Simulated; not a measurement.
Method: DFT PBE, scalar-relativistic, plane waves, PAW. All cells share a 420 eV cutoff and Γ-centred k meshes spaced at most about 0.3 Å⁻¹ (about 0.25 or finer for metals, 2π included). No spin polarisation.

These are static total energies at zero pressure.

Two forms of TaTeP were relaxed alike.

A. Space group P4/mmm (No. 123), tetragonal, a = 3.483 Å, c = 5.666 Å. Ta is surrounded by 4 P at 2.46 Å and 2 Te at 2.83 Å; Te has 2 Ta at 2.83 Å; P has 4 Ta at 2.46 Å.

B. Space group Cmmm (No. 65), orthorhombic, a = 8.595 Å, b = 9.889 Å, c = 3.443 Å. Ta on its first site is surrounded by 2 P at 2.53 Å and 4 Te at 2.73 Å; Ta on its second site has 4 P at 2.47 Å and 2 Te at 2.82 Å; around Te lie 3 Ta at 2.73–2.82 Å; around P lie 3 Ta at 2.47–2.53 Å.

Question: Which is lower in energy, and by how much?

Answer: A is lower, by 14 meV/atom. A has space group P4/mmm (No. 123), 22.9 Å³/atom and no gap on its mesh; B has space group Cmmm (No. 65), 24.4 Å³/atom and no gap. The denser one is the lower, and pressure would at first widen the difference. Both come from invented guesses.

The k mesh leaves some 4 meV/atom of noise in the energy of each metallic cell. These runs have no spin–orbit coupling, which can matter for Ta and Te. Cells relaxed within their symmetry can be saddle points.
